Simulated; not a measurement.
# Hf$_{2}$SiB$_{2}$: computed property card

Hf2SiB2:
```
Hf2SiB2
1.0
    3.12884     0.00000     0.00000
   -1.56442     2.70966     0.00000
    0.00000     0.00000     7.62725
Hf Si B
2 1 2
Direct
  0.33333   0.66667   0.72096
  0.33333   0.66667   0.27904
  0.00000   0.00000   0.00000
  0.00000   0.00000   0.50000
  0.66667   0.33333   0.50000
```

Space group P-6m2 (No. 187); conventional cell a = 3.1288 Å, b = 3.1288 Å, c = 7.6273 Å, α = 90.00°, β = 90.00°, γ = 120.00°.

Method: the unnamed program at the PBEsol level (PAW). Structure relaxed to zero pressure with the same functional. Other levels are named where they apply.

Cell and energy:

```
Quantity                                                       Value
-----------------------------------------------------  -------------
Volume per atom                                             12.93 Å³
Density                                                  10.44 g/cm³
Formation energy from the elements (no fitted shifts)  -0.87 eV/atom
```

Electronic structure:

```
Item                                                                         Value
------------------------------------  --------------------------------------------
Electronic character                                             metallic (no gap)
Density of states at the Fermi level  0.21 states/eV per atom (mean over ±0.08 eV)
Gap with spin–orbit coupling                                       none (metallic)
```

Mechanics:

```
Property                             Result
----------------------------------  -------
Bulk modulus (Birch–Murnaghan fit)  190 GPa
Pressure derivative B′                  4.1
```

Phonons:

```
Property                                       Result
-----------------------------  ----------------------
Highest zone-centre frequency                829 cm⁻¹
Zone-centre stability          no imaginary mode at Γ
```

The start of the workflow was typed in or built on a structure type; neither database checked (COD, Materials Project) lists it. Whether it is the stable phase at ambient conditions was not checked. Symmetry was held in the PBEsol relaxation. No spin polarisation was allowed. As this level gives no gap, phonon frequencies hold no LO–TO term and depend on the k-mesh and smearing (Fermi–Dirac, 0.1 eV here). The references are the lowest solids computed at this level, not always the standard phases. Scalar-relativistic: spin–orbit coupling is off unless named, which matters more the heavier the elements.

Potentials: the earlier of the program's two PAW sets. The files were generated under PBE; for other functionals the program regenerates the frozen cores, and for LDA and PBEsol the local potential too.
